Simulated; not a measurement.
TiS$_{2}$ (CdI2 type)

```yaml
crystal:
  lattice:
    - [3.36059, 0.00000, 0.00000]
    - [-1.68029, 2.91036, 0.00000]
    - [0.00000, 0.00000, 5.52244]
  atoms:
    - { symbol: Ti, position: [0.00000, 0.00000, 0.00000] }
    - { symbol: S, position: [0.33333, 0.66667, 0.25857] }
    - { symbol: S, position: [0.66667, 0.33333, 0.74143] }
```

Scan: atom 2 (S, nearest neighbour Ti at 2.409 Å; its periodic images, 3.4 Å or more away, move with it) is displaced along Cartesian [111], direction (0.577, 0.577, 0.577) in Cartesian axes, by s. The other atoms stay.

Computed with PBE-D3(BJ) (plane waves to 420 eV, PAW, scalar-relativistic). k mesh 13×13×7 (Γ-centred), Fermi-Dirac smearing 0.05 eV. Energies are smeared free energies. Left out: 2 of 11 points, with atoms too close for the PAW data. With partly filled bands, energies and forces of such displacements shift with the k mesh and the smearing. At this level the bands of TiS2 touch or barely overlap. TiS2 is run without spin polarisation. TiS2 was relaxed with its symmetry unable to fall. ΔE is measured from the undisplaced structure.

The scan covers s from -0.432 to 0.720 Å in 9 points.

Task: Is the energy the same for displacements of ±0.432 Å, and if not, which side lies higher?

Result: Not even: the negative side lies higher at ±0.432 Å. With its periodic images moving along, the atom's site symmetry in this cell is 3m..

Task: What is the energy change at s = 0.720 Å?

Result: 912 meV/cell.

Task: What force acts on the atom along the line at s = -0.432 Å?

Result: 4.49 eV/Å.

Task: What is the force constant k = d²E/ds² of this move at s = 0?

Result: 6.27 eV/Å².

(For displaced atoms, the force is minus the slope of the energy, and its curvature is a force constant, which sets phonon frequencies.)
